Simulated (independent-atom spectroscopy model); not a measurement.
Simulated microprobe data: single-scattering Monte Carlo (8000 tracks, Dirac elastic cross sections, Joy-Luo stopping), k-ratios against notional pure-element standards, absorption on the way out, no fluorescence or Coster-Kronig feeding. H to Be give no line.

Q: At 20 keV and take-off angle 40° a compound of density 7.174 g/cm³ gives the k-ratios Pr Lα 0.393, Ni Kα 0.364, P Kα 0.118. It holds only these elements. What is its simplest formula?

A: The composition follows by iterating the matrix correction: PrNi₂P₂, with mass fractions Pr 44.0 %, Ni 36.7 %, P 19.3 %. The matrix corrections, mass fraction over k-ratio, are Pr 1.12, Ni 1.01, P 1.64; the escaping fractions of the generated X-rays are Pr 0.91, Ni 0.92, P 0.49.

Run: 0.94 s of CPU time on 1 thread of Intel(R) Xeon(R) Processor @ 2.60GHz (shared host), peak memory 0.87 GiB. The time includes the standards where they had not yet been cached.
